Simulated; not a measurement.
Cr:
```cif
data_Cr2
_chemical_formula_sum 'Cr2'
_space_group_name_H-M_alt 'P 1'
_space_group_IT_number 1
_cell_length_a 2.95923
_cell_length_b 2.95923
_cell_length_c 2.95923
_cell_angle_alpha 90.000
_cell_angle_beta 90.000
_cell_angle_gamma 90.000
loop_
_space_group_symop_operation_xyz
  'x, y, z'
loop_
_atom_site_label
_atom_site_type_symbol
_atom_site_fract_x
_atom_site_fract_y
_atom_site_fract_z
_atom_site_occupancy
Cr1 Cr 0.00000 0.00000 0.00000 1
Cr2 Cr 0.50000 0.50000 0.50000 1
```
The run is spin-polarised.

This is the r²SCAN-relaxed structure.

All from r²SCAN (plane waves, PAW), unless another level is named. Predict the magnetic order.

antiferromagnetic.

Space group Im-3m (bcc (W type)). The cell was relaxed with r²SCAN under the symmetry of its start, as lowered by the spin order. The final state is antiferromagnetic, chosen from 4 collinear starts compared on coarse meshes (ties went to the first, and starts can fall back to one state), not a proven ground state. Textbook magnetic order: a spin-density-wave antiferromagnet. Other orbital occupations within this spin state were not tried. For itinerant 3d metals, meta-GGAs of the SCAN family and hybrids are commonly reported to give too large moments.

Potentials: the later of the program's two PAW sets.
